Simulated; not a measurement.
Input file for the program:

Input:
```yaml
crystal:
  lattice:
    - [3.8255840983, 0.0, 0.0]
    - [-1.9127920492, 3.3130530135, 0.0]
    - [0.0, 0.0, 40.0]
  periodic: [true, true, false]
  atoms:
    - { symbol: Te, position: [0.3333333333, 0.6666666667, 0.4119569632] }
    - { symbol: Y, position: [0.6666666667, 0.3333333333, 0.4666593273] }
    - { symbol: N, position: [0.0, 0.0, 0.5] }
    - { symbol: Y, position: [0.3333333333, 0.6666666667, 0.5333406727] }
    - { symbol: Te, position: [0.6666666667, 0.3333333333, 0.5880430368] }
kpoints:
  mp_grid: { grid: [18, 18, 1] }
hamiltonian:
  xc: r2scan
  dispersion: d4
  pseudopotentials: { kind: paw }
scf:
  occupations: { method: gaussian, width: 0.05 }
relax:
  f_tol: 0.005
  max_steps: 150
output:
  eigenvalues: true
  stress: true
  write_potential: true
  volumetric_format: []
```

Output (shortened):

```
WARN output.stress: scf.convergence.dr2_threshold = 2.5e-8 eV (the default of a walk held to its f_tol) is looser than the 5e-10 eV advised for a printed …
Pseudopotential: Te, paw, valence charge 16
Pseudopotential: Y, paw, valence charge 11
Pseudopotential: N, paw, valence charge 5
Functional definition: r2SCAN
Crystal: 5 atoms, lattice volume = 506.975 Å³
Basis set: ecut = 500 eV, 12691 PW (Γ), exchange–correlation on 120×120×1200 points (64 copies of the dense FFT grid, shifted against one another)
Bands: 36, of which v1, the nominal top of the filled ones, is band 30 counted from 1 (29 counted from 0)
Symmetry: 12 space group operations
Space group: P-3m1 (ITA 164), of the structure as read, at distance tolerance 8.0e-5 Å
k-points: 37 of 324
SCF 1 converged in 10 iterations: F = -22100.667883 eV  dr2 = 2.60e-8
relax step   1: F+E_penalty+E_count = -22100.66788266 eV  Δ(F+E_penalty+E_count) = +0.000e0 eV  max|allowed force component| = 5.591e-1 eV/Å  Δτ_max = 0.0000 Å  (10 SCF iters, dr2 threshold 6.25e-7 eV, accepted)
Crystal: 5 atoms, lattice volume = 506.975 Å³
SCF 2 converged in 7 iterations: F = -22100.667681 eV  dr2 = 1.01e-5
relax step   2: F+E_penalty+E_count = -22100.66768087 eV  Δ(F+E_penalty+E_count) = +2.018e-4 eV  max|allowed force component| = 5.944e-1 eV/Å  Δτ_max = 0.1944 Å  (7 SCF iters, dr2 threshold 1.95e-5 eV, rejected (line search))
Crystal: 5 atoms, lattice volume = 506.975 Å³
SCF 3 converged in 9 iterations: F = -22100.718563 eV  dr2 = 4.73e-8
relax step   3: F+E_penalty+E_count = -22100.71856319 eV  Δ(F+E_penalty+E_count) = -5.068e-2 eV  max|allowed force component| = 6.534e-2 eV/Å  Δτ_max = 0.0925 Å  (9 SCF iters, dr2 threshold 1.00e-7 eV, accepted)
Crystal: 5 atoms, lattice volume = 506.975 Å³
SCF 4 converged in 6 iterations: F = -22100.718516 eV  dr2 = 2.64e-7
relax step   4: F+E_penalty+E_count = -22100.71851645 eV  Δ(F+E_penalty+E_count) = +4.674e-5 eV  max|allowed force component| = 6.534e-2 eV/Å  Δτ_max = 0.0105 Å  (6 SCF iters, dr2 threshold 2.67e-7 eV, rejected (line search))
Crystal: 5 atoms, lattice volume = 506.975 Å³
SCF 5 converged in 6 iterations: F = -22100.718850 eV  dr2 = 1.61e-8
relax step   5: F+E_penalty+E_count = -22100.71884989 eV  Δ(F+E_penalty+E_count) = -2.867e-4 eV  max|allowed force component| = 3.470e-4 eV/Å  Δτ_max = 0.0050 Å  (6 SCF iters, accepted)
Crystal: 5 atoms, lattice volume = 506.975 Å³
SCF 6 converged in 3 iterations: F = -22100.718850 eV  dr2 = 1.26e-9
WARN: The output density's exchange-correlation potential varies sharply where the density is thin …
SCF converged after 3 iterations
Free energy (F): -22100.718850 eV
Harris-Foulkes:  -22100.718850 eV  (|F-HF|=1.68e-9)
Internal energy: -22100.716613 eV  (E = F + TS)
E sigma→0 (E₀):  -22100.717731 eV
Entropy (-TS):   -0.002237 eV (-0.447 meV/atom)
Fermi energy:    -5.552418 eV
--- Per-component energies (eV) ---
  E_band       = -1626.188727
  E_kinetic    = 1097.113372
  E_local      = -175020.230526  (includes V_loc(G=0)·N_el)
  E_nonlocal   = -477.386821
  E_hartree    = 87192.821025
  E_xc         = -627.269953
  E_vxc        = -753.571755  (∫ρ·V_xc dr)
  E_paw        = -15184.155846  (= ΣΔE_a)
  E_vpaw       = -900.747445  (= ΣTr[D̂ρ^β])
  E_aug_tail   = -0.000052  (compensation charges beyond the density's cutoff)
  E_vtau       = 42.989391  (kinetic-family band-sum trace: ∫τ·v_τ [+ j·A + Jᵃ·Aᵃ] dr)
  E_ewald      = 80918.614229
  E_disp       = -0.454282  (pairwise vdW)
  E_core_change = 0.232239  (= ΣΔE_core)
  E_smearing   = -0.002237  (= −TS)
  E_closure    = 0.000000  (closes the sum)
  Σ components = -22100.718850   (vs F -22100.718850, Δ=0.00e0)
--- Forces (eV/Å), atoms counted from 1 ---
  atom   1  Te     0.00000000     0.00000000     0.00028755
  atom   2  Y      0.00000000     0.00000000    -0.00036513
  atom   3  N      0.00000000     0.00000000     0.00000000
  atom   4  Y      0.00000000     0.00000000     0.00036513
  atom   5  Te     0.00000000     0.00000000    -0.00028755
  max |Σ_I F_I| component: 9.83e-18 eV/Å
--- 2D stress c σ (N/m, compression-positive) ---
       -4.414272       0.000000       0.000000
        0.000000      -4.414272       0.000000
        0.000000       0.000000       0.000000
  P = ½ c Tr σ = -4.4143 N/m
--- Band table (eV; the first three rows and the last of 37) ---
  k-point 0: bands = ["-49.5673", "-49.5102", "-42.3019", "-42.3019", "-42.3019", "-42.3019", "-42.2542", "-42.2542", "-42.2542", "-42.2542", "-42.2316", "-42.2316", "-29.1995", "-28.7900", "-28.7900", "-28.7808", "-28.7231", "-28.7231", "-19.5589", …
  k-point 1: bands = ["-49.5663", "-49.5099", "-42.3019", "-42.3019", "-42.3017", "-42.3017", "-42.2543", "-42.2543", "-42.2542", "-42.2542", "-42.2315", "-42.2315", "-29.1961", "-28.8155", "-28.7936", "-28.7651", "-28.7309", "-28.7233", "-19.5485", …
  k-point 2: bands = ["-49.5633", "-49.5093", "-42.3019", "-42.3019", "-42.3010", "-42.3010", "-42.2545", "-42.2545", "-42.2543", "-42.2543", "-42.2312", "-42.2312", "-29.1863", "-28.8549", "-28.8035", "-28.7601", "-28.7464", "-28.7243", "-19.5197", …
  k-point 36: bands = ["-49.5149", "-49.5149", "-42.2972", "-42.2972", "-42.2968", "-42.2968", "-42.2564", "-42.2564", "-42.2557", "-42.2557", "-42.2270", "-42.2270", "-29.0933", "-29.0605", "-29.0605", "-28.8563", "-28.7891", "-28.7891", "-19.3036", …
--- Relaxed structure (5 steps of the walk, 3 accepted, 0 SCFs on fresh bases) ---
  F+E_penalty+E_count = -22100.71884989 eV   max|allowed force component| = 3.470e-4 eV/Å
  cell:  # Å, volume = 506.9745 Å³
    - [3.8255840983337257, 2.8867481424080646e-11, 0.0]
    - [-1.9127920491918629, 3.3130530134563587, 0.0]
    - [0.0, 0.0, 40.0]
  atoms:
    - { symbol: Te, position: [0.3333333333333333, 0.6666666666666666, 0.4143334518089577] }
    - { symbol: Y, position: [0.6666666666666666, 0.33333333333333337, 0.4669369644354872] }
    - { symbol: N, position: [0.0, 0.0, 0.5000000000000001] }
    - { symbol: Y, position: [0.3333333333333333, 0.6666666666666666, 0.533063035564513] }
    - { symbol: Te, position: [0.6666666666666666, 0.33333333333333337, 0.5856665481910426] }
```

Cost: around 10 core-minutes (rough) on shared cores.

This run is a variant of the relaxed cell: strain +4 % along x, +4 % along y, atoms relaxed.

The layer was typed in or built on a layer type; whether it exists free-standing was not checked. The strained cell keeps its size and symmetry.

Potentials: the later of the program's two PAW sets.

The program is a plane-wave DFT code.
